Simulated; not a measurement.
Mg$_{2}$Si (antifluorite type, space group Fm-3m)

```cif
data_Mg8Si4
_chemical_formula_sum 'Si4 Mg8'
_space_group_name_H-M_alt 'Fm-3m'
_space_group_IT_number 225
_space_group_name_Hall '-F 4 2 3'
_cell_length_a 6.33789
_cell_length_b 6.33789
_cell_length_c 6.33789
_cell_angle_alpha 90.000
_cell_angle_beta 90.000
_cell_angle_gamma 90.000
loop_
_atom_site_label
_atom_site_type_symbol
_atom_site_symmetry_multiplicity
_atom_site_Wyckoff_symbol
_atom_site_fract_x
_atom_site_fract_y
_atom_site_fract_z
_atom_site_occupancy
Si1 Si 4 a 0.00000 0.00000 0.00000 1
Mg1 Mg 8 c 0.25000 0.25000 0.25000 1
```
(The calculation used a cell of 3 atoms; values per cell refer to that cell.)

This relaxed cell (volume V₀) is scaled evenly in all directions, its shape held. Symmetry pins the atoms to their sites.

Level of theory: r2SCAN (plane waves to 500 eV, PAW, scalar-relativistic). k mesh 9×9×9 (Γ-centred), Fermi-Dirac smearing 0.05 eV. E stands for the smeared free energy. Mg2Si was relaxed with its symmetry unable to fall. ΔE is measured from the relaxed starting cell.

```json
[
 {"V (Å³/atom)": "19.094", "ΔE (meV/atom)": "45.8"},
 {"V (Å³/atom)": "19.518", "ΔE (meV/atom)": "28.3"},
 {"V (Å³/atom)": "19.943", "ΔE (meV/atom)": "15.4"},
 {"V (Å³/atom)": "20.367", "ΔE (meV/atom)": "6.6"},
 {"V (Å³/atom)": "20.791", "ΔE (meV/atom)": "1.6"},
 {"V (Å³/atom)": "21.215", "ΔE (meV/atom)": "0.0"},
 {"V (Å³/atom)": "21.640", "ΔE (meV/atom)": "1.5"},
 {"V (Å³/atom)": "22.064", "ΔE (meV/atom)": "5.8"},
 {"V (Å³/atom)": "22.488", "ΔE (meV/atom)": "12.6"},
 {"V (Å³/atom)": "22.913", "ΔE (meV/atom)": "21.6"},
 {"V (Å³/atom)": "23.337", "ΔE (meV/atom)": "32.8"}
]
```

Task: What is the fitted pressure derivative B₀′?

Result: 4.0.

Task: What bulk modulus B₀ follows from a third-order Birch-Murnaghan fit?

Result: 58.1 GPa. Check by three points about V = 21.215 Å³/atom, step 0.424: d²E/dV² ≈ (1.6 − 2·0.0 + 1.5) meV / 0.424² = 0.0172 eV/Å⁶, and V·d²E/dV² × 160.2 = 58.5 GPa.

(A scan under strain: stresses follow from slopes of the energy per volume, elastic moduli from its curvatures.)
